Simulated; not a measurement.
Sn2Bi2O and its competing phases

Level of theory: DFT PBE, scalar-relativistic, plane waves, PAW. All cells share a 420 eV cutoff and Γ-centred k meshes spaced at most about 0.3 Å⁻¹ (about 0.25 or finer for metals, 2π included). No spin polarisation.

The zero of energy is the elements' standard structures at the same level (O₂ as a molecule); no fitted shifts are applied. The references include grey tin.

These are static total energies at zero pressure. Weakly bound directions are ill-defined at this level, which has no dispersion term (SnO P4/nmm). Spin–orbit coupling, which can matter for Bi, is left out.

The competitors are the elements and 15 reference phases of this chemical system (from databases or known types, among them Bi13O20, Bi2O3, Bi2O5, Bi3O2, Bi4O7, BiO2, Sn2O, Sn3Bi), relaxed at the same level; other known phases may be missing.

The candidate was reached from: GdGe2Rh2 type (I4/mmm).

```
Sn Bi O
1.0
    -2.00910    2.00910    8.41212
     2.00910   -2.00910    8.41212
     2.00910    2.00910   -8.41212
Sn Bi O
2 2 1
Direct
  0.75000 0.25000 0.50000
  0.25000 0.75000 0.50000
  0.58700 0.58700 0.00000
  0.41300 0.41300 0.00000
  0.00000 0.00000 0.00000
```

Question: Is it stable, and against what?

Answer: Not stable. Its formation energy is 0.358 eV/atom. The lowest competing mixture at this composition is this:

| phase | space group | source | share of atoms | ΔE_f (eV/atom) |
| --- | --- | --- | --- | --- |
| Sn | - | element | 0.2000 | 0.000 |
| Bi | - | element | 0.4000 | -0.0015 |
| SnO | P4/nmm (No. 129) | COD | 0.4000 | -1.261 |

The lowest database cell of Bi (-0.0015) lies slightly below the reference, hence the non-zero entry.

The mixture lies at -0.505 eV/atom, and the candidate lies 0.86 eV/atom above it. The candidate matches no cell in the subsets of the Crystallography Open Database and the Materials Project at hand. A phase this far over the hull is unlikely to be made.
